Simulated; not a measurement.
What settings do to one calculation: P started on an O site next to H started midway between two neighbours in corundum Ga2O3, 31 atoms, charge −1

unnamed code (PAW, plane waves), atoms fixed. The base input:

```yaml
crystal:
  lattice:
    - [5.000231, 0.000000, 0.000000]
    - [-2.500116, 4.330327, 0.000000]
    - [0.000000, 0.000000, 13.448050]
  atoms:
    - { symbol: Ga, position: [0.669600, 0.336853, 0.190785] }
    - { symbol: Ga, position: [0.332765, 0.664895, 0.023430] }
    - { symbol: Ga, position: [0.339382, 0.670304, 0.311630], spin: 0.1 }
    - { symbol: Ga, position: [0.332012, 0.665961, 0.523658], spin: 0.1 }
    - { symbol: Ga, position: [0.993447, 0.996827, 0.357116], spin: 0.1 }
    - { symbol: Ga, position: [0.008582, 0.004360, 0.144262] }
    - { symbol: Ga, position: [0.994528, 0.995219, 0.645350] }
    - { symbol: Ga, position: [0.989028, 0.990236, 0.855685] }
    - { symbol: Ga, position: [0.668032, 0.327707, 0.690398] }
    - { symbol: Ga, position: [0.734788, 0.330796, 0.489680], spin: 0.1 }
    - { symbol: Ga, position: [0.666921, 0.335001, 0.979084] }
    - { symbol: Ga, position: [0.331210, 0.662304, 0.813754] }
    - { symbol: O, position: [0.298346, 0.002288, 0.251101] }
    - { symbol: O, position: [0.665543, 0.031973, 0.083416] }
    - { symbol: O, position: [0.002320, 0.307292, 0.248285] }
    - { symbol: O, position: [0.692813, 0.696392, 0.250523] }
    - { symbol: O, position: [0.359863, 0.332186, 0.085315] }
    - { symbol: O, position: [0.364096, 0.027615, 0.586151], spin: 0.1 }
    - { symbol: O, position: [0.032399, 0.669571, 0.416725], spin: 0.1 }
    - { symbol: O, position: [0.036066, 0.365985, 0.915795] }
    - { symbol: O, position: [0.002885, 0.697732, 0.750162] }
    - { symbol: O, position: [0.966097, 0.631436, 0.080577] }
    - { symbol: O, position: [0.961650, 0.332242, 0.582192] }
    - { symbol: O, position: [0.663978, 0.639129, 0.582029], spin: 0.1 }
    - { symbol: O, position: [0.634932, 0.965864, 0.417530], spin: 0.1 }
    - { symbol: O, position: [0.624564, 0.665874, 0.916555] }
    - { symbol: O, position: [0.703928, 0.997067, 0.749916] }
    - { symbol: O, position: [0.305723, 0.312369, 0.750623] }
    - { symbol: O, position: [0.328425, 0.963374, 0.915619] }
    - { symbol: P, position: [0.265493, 0.363389, 0.404242], spin: 0.1 }
    - { symbol: H, position: [0.499400, 0.348976, 0.446784], spin: 0.1 }
  symmetry: { detect: false }
kpoints:
  mp_grid: { grid: [1, 1, 1], shift: [0.25, 0.25, 0.25] }
hamiltonian:
  xc: pbesol
total_charge: -1
magnetization:
  spin_polarized: true
scf:
  occupations: { method: fermi_dirac, width: 0.01 }
output:
  forces: true
  eigenvalues: true
  populations: true
  charged_corrections: { epsilon: 12 }
  eigenstates: { kpoints: [[0.25, 0.25, 0.25]], e_range: [-6.0, 6.0], localisation: true }
```

Command:

```sh
dft run in.yaml --threads 2 --pin off --max-ram 19000MiB --runs-dir r --events-out ev --progress --plain --backend cuda --devices 0, --max-vram 18GiB
```

It converged in 21 iterations and 8.4 s of wall time on one NVIDIA H100 with 2 processor threads, on a host shared with other runs; peak host memory 1.2 GiB; largest force component 13.62 eV/Å. The cutoff was the default, 420 eV. The base isn't a converged reference: it has few k points, and its atoms are unrelaxed, some of them close together. Each run below changes the keys shown and caps the iterations.

| run | changed | ending | iterations | free energy less the base (meV per atom) | rms change of forces (eV/Å) | change of pressure (GPa) | wall time (s, shared host) |
| --- | --- | --- | --- | --- | --- | --- | --- |
| 1 | mixing algorithm broyden, max_iter 70 | converged | 22 | 0.0 | 0.000 | – | 6.5 GPU |
| 2 | accuracy low, n_extra_bands 0, max_iter 70 | refused | – | – | – | – | – |
| 3 | max_iter 9, dispersion d4 | not converged | – | – | – | – | – |
| 4 | ecutrho_ratio 2, accuracy high, max_iter 100 | converged | 21 | -9.1 | 0.013 | – | 6.8 GPU |
| 5 | ecutrho_ratio 1, max_iter 60 | converged | 18 | -864.2 | 0.581 | – | 5.8 GPU |
| 6 | n_extra_bands 4, max_iter 80, k points the Γ point alone | converged | 15 | -68.0 | 1.264 | – | 6.2 GPU |
| 7 | dr2_threshold 0.0001, accuracy high, max_iter 90, k points the single k point (½, ½, ½) | converged | 15 | -4.5 | 0.709 | – | 5.8 GPU |
| 8 | dispersion d3bjatm, max_iter 60 | converged | 21 | other zero | 0.005 | – | 7 GPU |

«Other zero»: another functional, charge or dispersion term moves the zero of energy, so the difference says nothing of accuracy.

Task: Which changes leave the result alone, and which of the same physical model moves the forces most?

Result: The forces move by under 0.002 eV/Å in run 1. Run 6 (n_extra_bands 4, max_iter 80, k points the Γ point alone) moves them most among the runs with the same functional, charge and dispersion term, by 1.264 eV/Å.

Task: Why did some runs give no result?

Result: - run 2: inconsistent input (scf.n_extra_bands, scf.occupations.method): n_bands = 133 leaves no empty band above the 133 bands per channel that the deck's 265 electrons occupy, and the occupations search for the Fermi level (a smearing at a finite width, or …
- run 3: did not converge after 9 iterations: dr2 = 6.92e-1 (threshold 1.00e-7), under the density mixer `msr1`, which `scf.mixing.algorithm: auto` chose by the deck's other keys (type `scf.mixing.algorithm: msr1` to keep it);
